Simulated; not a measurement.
TiPbO₃ (cubic perovskite, Pm-3m), a = 3.966 Å, b = 3.966 Å, c = 3.966 Å, α = 90.00°, β = 90.00°, γ = 90.00°.

Relaxed with PBE. DFT-PBE with PAW potentials gives a gap of 1.66 eV.

### Question
What gap does HSE06 give on the same cell (PAW)?

### Answer
2.75 eV, 1.10 eV more. The hybrid was solved on a coarser mesh and at special points; its gap is the smallest among all of these.

```tsv
k	v1 PBE	c1 PBE	v1 HSE06	c1 HSE06
Γ	-0.95	1.66	-1.32	2.75
R	-0.33	3.60	(withheld)	(withheld)
M	-0.29	3.29	(withheld)	(withheld)
X	0.00	1.66	0.00	2.76
```

### Question
Top valence (v1) and lowest conduction level (c1) in eV from each method's valence maximum (which need not be a listed point): supply the withheld HSE06 values.

### Answer

- M, v1 HSE06: -0.58
- M, c1 HSE06: 4.57
- R, v1 HSE06: -0.62
- R, c1 HSE06: 4.96

Cost on shared cores: the PBE run (SCF on a 7×7×7 mesh, then bands and DOS) roughly 14 core-seconds, the HSE06 run (SCF on 4×4×4, then a few points) roughly 60 core-seconds; the tasks are unlike.

This is a known high-temperature phase of the composition, computed here at zero pressure and temperature. Symmetry was held in the PBE relaxation. At this level the phase is dynamically unstable (imaginary phonons). No spin polarisation was allowed. Scalar-relativistic: spin–orbit coupling is off unless named, which matters more the heavier the elements.

Potentials: the later of the program's two PAW sets.
